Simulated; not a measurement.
MgSe (zinc blende), relaxed and computed with several functionals (plane waves, PAW). Much of their spread follows the volume that each gives.

| functional | V (Å³/atom) | B₀ by P(V) fit (GPa) |
|---|---|---|
| PBE | 26.93 | 44.9 |
| LDA | 25.30 | 50.8 |
| PBEsol | 26.16 | ? |
| r²SCAN | 26.29 | 49.6 |

Fit a straight line to ln B₀ against ln V and predict the withheld value.

Least squares on the 3 shown rows: ln B₀ = -1.85 × ln V + (9.918), with a scatter of 2.5 %. For PBEsol this gives 48.4. The run itself gave 47.5, a miss of 1.9 % of that.

Standing as an ambient phase not checked: MgSe, zinc blende. All cells were relaxed under the symmetry of their starts (and spin orders); stability against distortions was not tested throughout. Scalar-relativistic: spin–orbit coupling is off unless named, which matters more the heavier the elements.

Potentials: the later of the program's two PAW sets.

The program is a plane-wave DFT code.
